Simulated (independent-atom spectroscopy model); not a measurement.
# K₂NiPCO₇: ion backscattering

Material: K₂NiPCO₇, density 2.643 g/cm³ (from a DFT-relaxed cell). Calculated for a thin film: kinematic factor at the mean atomic weight, Rutherford cross section in the laboratory frame with L'Ecuyer screening, area = atoms × cross section. Energy loss, isotope splitting and nuclear resonances are left out, resolution is ideal, and atoms about as light as the ion give no peak.

Conditions: 1 MeV ⁴He ions, scattering angle 160°.

```
energy (keV)  assignment  relative intensity  kinematic factor  cross section (b/sr)
         260           C                 3.7            0.2604                 0.159
         371           O                51.4            0.3708                 0.312
         604           P                28.2            0.6040                  1.20
         671           K                91.4            0.6713                  1.94
         767          Ni               100.0            0.7672                  4.24
```

Problem. How do the shares of the listed intensity compare with the atomic fractions?

Solution. Ni: 36.4 % of the intensity, 8.3 % of the atoms; K: 33.3 % of the intensity, 16.7 % of the atoms; O: 18.7 % of the intensity, 58.3 % of the atoms; P: 10.3 % of the intensity, 8.3 % of the atoms; C: 1.4 % of the intensity, 8.3 % of the atoms. The Rutherford cross section grows roughly as Z².
